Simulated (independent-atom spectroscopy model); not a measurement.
Angle-resolved photoemission from 3.3 nm BN on GaAs

Simulated: angle-resolved photoelectron peak ratio of a uniform film on a substrate, with effective attenuation lengths from TPP-2M inelastic mean free paths (nominal band gaps) corrected for elastic scattering by the single-scattering albedo, Dirac-Hartree-Slater cross sections, magic-angle geometry in the dipole approximation. Angles are from the surface normal. Film BN (2.07 g/cm³) on GaAs (5.32 g/cm³), photon energy 1253.6 eV, peaks N 1s (film) and As 3p3/2 (substrate).

Attenuation lengths: 2.33 nm for the film peak in the film, 2.92 nm for the substrate peak in the film and 1.98 nm in the substrate.

The ratio is R = R∞·[1 − exp(−d/(L_f cos θ))]/exp(−d/(L_s cos θ)), with L_f and L_s the first two lengths and R∞ = 1.973 the ratio of the bulk signals, which holds the third.

```
emission angle (°)  film/substrate ratio
                 0                  4.63
                10                  4.75
                20                  5.12
                30                  5.87
                40                  7.28
                45                  8.46
                50                  10.2
                55                  13.0
```
